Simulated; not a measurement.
The relaxed structure here is a generated cell of Sn: the first start was made by placing the elements on the sites of a structure type, and the end was not matched to a known phase here, so it may be hypothetical. Known forms of Sn include space group No. 141, 227.

The end point of a relaxation of Sn. Space group Pm-3m (No. 221), simple cubic type. These are PBEsol (plane waves to 420 eV, PAW, scalar-relativistic) values and carry that method's errors.

Space group Pm-3m (No. 221); a = b = c = 3.0317 Å, α = β = γ = 90.00°

| atom | site | symmetry | x | y | z |
|---|---|---|---|---|---|
| Sn | 1a | m-3m | 0.0000 | 0.0000 | 0.0000 |

```yaml
volume_per_atom: 27.87 Å³
band_gap: zero (metallic)
Density of states at the Fermi level: about 0.83 states/eV/atom (0.05 eV Fermi–Dirac broadening, 15×15×15 k-mesh)
shortest_distances: Sn–Sn 3.03 Å
k-mesh: 15×15×15
```

No spin polarisation in the result.

The run could not lose the symmetry of its start, so the end can be a saddle point.
